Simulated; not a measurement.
**Computed scan of one atom of the cell: MgSe (rock salt)**

Starting cell, MgSe (rock salt):

```
MgSe
1.0
    0.00000     2.73611     2.73611
    2.73611     0.00000     2.73611
    2.73611     2.73611     0.00000
Se Mg
1 1
Direct
  0.00000   0.00000   0.00000
  0.50000   0.50000   0.50000
```

Scan: atom 1 (Se, nearest neighbour Mg at 2.736 Å; its periodic images, 3.9 Å or more away, move with it) is displaced along Cartesian x, direction (1.000, 0.000, 0.000) in Cartesian axes, by s. The other atoms stay.

The numbers are results of r2SCAN (plane waves to 500 eV, PAW, scalar-relativistic), not measurements. k mesh 8×8×8 (Γ-centred), Fermi-Dirac smearing 0.05 eV. The energy includes the smearing's −TS. Stress and pressure are positive under compression. F∥ is the force on the atom along that direction. MgSe was relaxed with its symmetry unable to fall. ΔE is measured from the undisplaced structure.

```tsv
s (Å)	ΔE (meV/cell)	F∥ (eV/Å)	P (GPa)
-0.270	101.9	0.898	1.98
-0.216	60.8	0.635	1.24
-0.162	32.3	0.429	0.69
-0.108	13.8	0.264	0.30
-0.054	3.3	0.125	0.07
0.000	0.0	0.000	0.00
0.054	3.3	-0.125	0.07
0.108	13.8	-0.264	0.30
0.162	32.3	-0.429	0.69
0.216	60.8	-0.635	1.24
0.270	101.9	-0.898	1.98
```

Derived quantities:

| Property | Value |
|---|---|
| Energy at s = 0.270 Å | 101.9 meV/cell |
| Force along the line at s = -0.270 Å | 0.898 eV/Å |
| Symmetry of the curve | even: the same for both signs |
| Shape of the curve | a single well with its minimum at or next to zero displacement |
| Force constant k = d²E/ds² at s = 0 (finite differences) | 2.28 eV/Å² |
| Harmonic estimate at the end of the scan | ½ks² = 83.0 meV/cell against the computed 101.9 meV/cell, so the well is stiffer than harmonic there |
| Zone-centre optical wavenumber from k (transverse: no LO-TO term) | 182 cm⁻¹ |

(For displaced atoms, the force is minus the slope of the energy, and its curvature is a force constant, which sets phonon frequencies.)
